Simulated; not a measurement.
MgGa2O4 (spinel), relaxed with PBEsol (plane waves, PAW): a = b = c = 8.3600 Å, α = β = γ = 90.00°.

| Item | Result |
|---|---|
| gap (eV) | 3.28 |
| ΔH_f (eV/atom) | -2.17 |
| B₀ by P(V) fit (GPa) | 175 |
| K_Hill (GPa) | 175 |
| G_Hill (GPa) | 77.8 |
| ε∞ | 3.74 |
| ε0 | 10.2 |
| highest Γ mode, no LO–TO term (cm⁻¹) | 679 |
| electron conductivity mass (mₑ) | 0.28 |
| Θ_D (K) | 590 |

### Question
The same phase is relaxed and computed with PBE in the same code. What are the cell and these values now?

### Answer
a = b = c = 8.449 Å, α = β = γ = 90.00°.

- gap (eV): 3.13
- ΔH_f (eV/atom): -2.09
- B₀ by P(V) fit (GPa): 162
- K_Hill (GPa): 162
- G_Hill (GPa): 75.5
- ε∞: 3.75
- ε0: 10.8
- highest Γ mode, no LO–TO term (cm⁻¹): 662
- electron conductivity mass (mₑ): 0.28
- Θ_D (K): 584

All cells were relaxed under the symmetry of their starts (and spin orders); stability against distortions was not tested throughout. Spin–orbit coupling is left out wherever it is not named.

Potentials: the later of the program's two PAW sets.

The program is a plane-wave DFT code.

Formation energies count from the lowest solids of the elements computed at the same level, not from gases.
